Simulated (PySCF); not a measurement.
A molecule has these computed properties:

| Quantity | Value |
|---|---|
| highest occupied level (ωB97X/def2-TZVP, PySCF; gas phase, geometry PBE0-D3(BJ)/def2-SVP) | -10.14 eV |
| orbital gap (ωB97X/def2-TZVP, PySCF; gas phase, geometry PBE0-D3(BJ)/def2-SVP) | 11.45 eV |
| highest occupied level (PBE/def2-TZVP, PySCF; gas phase, geometry PBE0-D3(BJ)/def2-SVP) | -6.39 eV |
| orbital gap (PBE/def2-TZVP, PySCF; gas phase, geometry PBE0-D3(BJ)/def2-SVP) | 5.01 eV |
| orbital gap (M06-2X/def2-TZVP, PySCF; gas phase, geometry TPSSh-D3(BJ)/def2-SVP) | 8.88 eV |
| highest occupied level (M06-2X/def2-TZVP, PySCF; gas phase, geometry TPSSh-D3(BJ)/def2-SVP) | -8.89 eV |

Question: To which candidate do these values belong?
A) CH4ClFOSi (SMILES CO[SiH](F)Cl)
B) H6Al2O2 (the hydroxo-bridged dimer Al2(μ-OH)2H4)
C) C2H3BN2O (SMILES OB1C=NC=N1)
D) H4Al2F2O4 (the fluoro-bridged dimer Al2(μ-F)2(OH)4)

Answer: B, H6Al2O2 (Al2(μ-OH)2H4). The others differ: H4Al2F2O4 (Al2(μ-F)2(OH)4) has orbital gap 11.07 eV (M06-2X/def2-TZVP, PySCF; gas phase, geometry PBE0-D3(BJ)/def2-SVP) and highest occupied level -10.87 eV (M06-2X/def2-TZVP, PySCF; gas phase, geometry PBE0-D3(BJ)/def2-SVP); CH4ClFOSi (SMILES CO[SiH](F)Cl) has orbital gap 7.17 eV (PBE/def2-TZVP, PySCF; gas phase, geometry B3LYP-D3(BJ)/def2-SVP) and highest occupied level -7.37 eV (PBE/def2-TZVP, PySCF; gas phase, geometry B3LYP-D3(BJ)/def2-SVP); C2H3BN2O (SMILES OB1C=NC=N1) has orbital gap 2.12 eV (PBE/def2-TZVP, PySCF) and orbital gap 9.47 eV (ωB97X/def2-TZVP, PySCF).
